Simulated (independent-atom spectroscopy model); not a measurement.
**X-ray reflectivity of SiO₂ / LiNbO₃ / GaN**

Model calculation of the specular X-ray reflectivity by Parratt recursion with Névot-Croce roughness and Henke factors; no beam divergence or background; θ is the grazing angle of incidence, not 2θ. Photon energy 8047.8 eV; layers from the top.

| layer | density (g/cm³) | thickness (nm) | roughness of its top (nm) |
| --- | --- | --- | --- |
| SiO₂ | 2.04 | 5.88 | 0.41 |
| LiNbO₃ | 4.14 | 34.5 | 0.39 |
| GaN | 6.15 | substrate | 0.92 |

(θ (°), log₁₀ R): (0.070, 0.00), (0.090, -0.01), (0.110, -0.01), (0.130, -0.01), (0.150, -0.01), (0.170, -0.02), (0.190, -0.02), (0.210, -0.03), (0.230, -0.04), (0.250, -0.06), (0.270, -0.10), (0.290, -0.46), (0.310, -0.40), (0.330, -0.66), (0.350, -1.17), (0.370, -1.29), (0.390, -1.84), (0.410, -2.40), (0.430, -2.40), (0.450, -2.59), (0.470, -2.55), (0.490, -2.36), (0.510, -2.43), (0.530, -2.96), (0.550, -3.95), (0.570, -2.72), (0.590, -2.42), (0.610, -2.46), (0.630, -2.80), (0.650, -3.24), (0.670, -2.89), (0.690, -2.61), (0.710, -2.60), (0.730, -2.80), (0.750, -3.16), (0.770, -3.18), (0.790, -2.93), (0.810, -2.85), (0.830, -2.97), (0.850, -3.27)

The reflectivity stays below one half from 0.29° on. Away from its ends the grid shows 5 minima deeper than 0.02 in log₁₀ R, and log₁₀ R is -3.3 at 0.85°.
